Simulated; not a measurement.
Screening candidate structures of CrPO3

Level of theory: DFT PBE, scalar-relativistic, plane waves, PAW. Each cell gets a short relaxation within its symmetry: 420 eV, a coarse mesh through Γ, smearing of 0.15 eV, at most 16 steps to 0.08 eV/Å and 0.8 GPa. Magnetic atoms start with parallel moments. Energies are free energies per atom, good to about 0.1 eV/atom between metallic cells, end volumes are rough, and groups of ends are read at 0.1 Å.

The candidates are structure types from databases with the species swapped, with guessed sizes. Not shown: 1 further candidate, unfinished, in doubt or set aside.

```tsv
#	made from	sites	V start (Å³/atom)
1	SrZrO3 cell (I4/mcm)	Cr 4c; P 4b; O 8h, 4a	11.0
2	TlCdF3 cell (Cm)	Cr 2a; P 2a; O 4b, 2a	11.2
3	KInCl3 cell (Fm-3m)	Cr 8c; P 4b, 4a; O 24e	13.4
4	CaTiO3 cell (Cmmm)	Cr 2d; P 2b; O 2a, 4f	9.7
5	NaNO3 cell (R32)	Cr 3a; P 3b; O 9e	12.6
6	BaZnIn3 cell (I4mm)	Cr 2a; P 2a; O 4b, 2a	12.6
7	NiAgF3 cell (Pm-3m)	Cr 1a; P 1b; O 3d	11.6
8	KCrF3 cell (I4/mcm)	Cr 4d; P 4a; O 8h, 4b	10.3
9	InFeO3 cell (P6_3/mmc)	Cr 2d; P 2a; O 2b, 4f	11.4
10	LaGa3Ni cell (I-4m2)	Cr 2a; P 2d; O 4e, 2c	11.4
11	KTcO3 cell (Pm-3m)	Cr 1a; P 1b; O 3c	9.5
12	CsNiI3 cell (P6_3/mmc)	Cr 2d; P 2a; O 6h	10.8
13	ZrPbO3 cell (Amm2)	Cr 2b; P 2a; O 4e, 2a	11.3
14	CsTiBr3 cell (P6_3/mmc)	Cr 2a; P 2d; O 6h	11.2
15	KNbO3 cell (Amm2)	Cr 2a; P 2b; O 2b, 4d	9.6
16	LaOsN3 cell (Pm-3m)	Cr 1b; P 1a; O 3d	9.5
17	LaCuO3 cell (P4/mmm)	Cr 1d; P 1a; O 1b, 2f	9.6
18	TiPbO3 cell (Pmmm)	Cr 1h; P 1a; O 1g, 1f, 1d	10.6
19	KNbO3 cell (Amm2)	Cr 2b; P 2a; O 2b, 4d	9.6
20	BaCO3 cell (R3m)	Cr 3a; P 3a; O 9b	11.5
21	NdCoO3 cell (Pm-3m)	Cr 1b; P 1a; O 3c	9.8
```

Question: Which candidates end lowest after the short relaxation, and how do the others rank?

Answer: The lowest end, though stopped early, has space group Cm (No. 8) and 13.7 Å³/atom; only candidate 2 reaches it. The lowest start before relaxing, candidate 9, ends 0.42 eV/atom higher, so unrelaxed energies would have misled.

| # | E start (eV/atom) | E end (eV/atom) | end group | V end (Å³/atom) | finished | same end as |
| --- | --- | --- | --- | --- | --- | --- |
| 2 | 0.86 | 0.00 | Cm | 13.7 | stopped early | - |
| 19 | 0.70 | 0.10 | Amm2 | 12.8 | stopped early | - |
| 20 | 3.91 | 0.18 | R3m | 11.4 | yes | - |
| 13 | 0.89 | 0.25 | Amm2 | 11.7 | yes | - |
| 15 | 0.99 | 0.25 | Amm2 | 11.7 | yes | 13 |
| 5 | 1.86 | 0.25 | R32 | 13.3 | yes | - |
| 9 | 0.42 | 0.42 | P6_3/mmc | 11.0 | yes | - |
| 6 | 2.07 | 0.52 | I4mm | 10.5 | yes | - |
| 1 | 0.68 | 0.57 | I4/mcm | 10.3 | yes | - |
| 12 | 0.76 | 0.59 | P6_3/mmc | 11.6 | yes | - |
| 3 | 1.08 | 0.69 | Pm-3m | 9.4 | yes | - |
| 17 | 0.73 | 0.73 | P4/mmm | 9.4 | yes | - |
| 11 | 0.73 | 0.73 | Pm-3m | 9.4 | yes | 3 |
| 16 | 0.73 | 0.73 | Pm-3m | 9.4 | yes | 3 |
| 8 | 0.91 | 0.82 | Pm-3m | 10.6 | yes | - |
| 7 | 0.90 | 0.86 | Pm-3m | 10.6 | yes | 8 |
| 21 | 0.91 | 0.86 | Pm-3m | 10.7 | yes | 8 |
| 4 | 0.93 | 0.86 | Pm-3m | 10.7 | yes | 8 |
| 18 | 0.87 | 0.86 | Pm-3m | 10.7 | yes | 8 |
| 14 | 1.10 | 0.98 | P6_3/mmc | 11.2 | yes | - |
| 10 | 2.30 | 1.07 | I-4m2 | 10.1 | stopped early | - |

Energies count from the lowest end; groups are read at 0.1 Å. Cells stopped early, at the step cap or the time limit, are upper bounds. Ends are matched loosely, so a merged end can be a slightly distorted copy, and ends listed apart can be strained forms of one structure.

No Hubbard U is applied to the 3d shell of Cr. Other magnetic orders may lie lower. The runs shown took about 15 CPU minutes on Arm Neoverse V1, a shared host. Some structure types and database cells were kept out of the candidates from the start, so a known form may be missing.
